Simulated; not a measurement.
SnPd3 (Cu3Au type, Pm-3m) at seven volumes, the unnamed program at the PBE level (PAW), scaled uniformly. One row is withheld.

```json
[
 {"V (Å³/atom)": "14.994", "P (GPa)": "18.19"},
 {"V (Å³/atom)": "15.489", "P (GPa)": "10.93"},
 {"V (Å³/atom)": "15.983", "P (GPa)": "4.93"},
 {"V (Å³/atom)": "16.477", "P (GPa)": "0.00"},
 {"V (Å³/atom)": "16.972", "P (GPa)": "?"},
 {"V (Å³/atom)": "17.466", "P (GPa)": "-7.42"},
 {"V (Å³/atom)": "17.960", "P (GPa)": "-10.16"}
]
```

Task: Fit the shown pressures and predict the withheld one.

Result: P = (3/2)B₀(x^(7/2) − x^(5/2))[1 + (3/4)(B′ − 4)(x − 1)] with x = (V₀/V)^(2/3). Least squares on the six rows gives V₀ = 16.477 Å³/atom, B₀ = 149 GPa, B′ = 5.45. At V = 16.972, x = 0.9805 and P = -4.07 GPa. The run itself gave -4.07 GPa.

The workflow started from an entry of the Crystallography Open Database (COD), which files this formula under 2 space groups. Whether it is the stable phase at ambient conditions was not checked. Symmetry was held in the PBE relaxation; whether a distortion lowers the energy is not shown. The run is not spin-polarised. Spin–orbit coupling is left out wherever it is not named.

Potentials: the later of the program's two PAW sets.
